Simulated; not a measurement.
TiOs (CsCl type, Pm-3m) under volume change, PBE in a plane-wave PAW code, scaled uniformly.

```
V (Å³/atom)  E − E(relaxed) (meV/atom)  P (GPa)
-----------  -------------------------  -------
13.479                           109.2    28.48
13.924                            45.9    17.45
14.368                            10.9     8.04
14.812                             0.0     0.01
15.257                             9.7    -6.84
15.701                            37.0   -12.66
16.145                            79.1   -17.60
```

Q: What does a third-order Birch–Murnaghan fit give for V₀, B₀ and B′?

A: V₀ = 14.81 Å³/atom, B₀ = 246 GPa, B′ = 4.3.

The workflow started from an entry of the Crystallography Open Database (COD). Its standing as an ambient phase is unchecked. The cell was relaxed with PBE under the symmetry of its start; whether a distortion lowers the energy is not shown. The run is not spin-polarised. Spin–orbit coupling is left out wherever it is not named.

Potentials: the later of the program's two PAW sets.
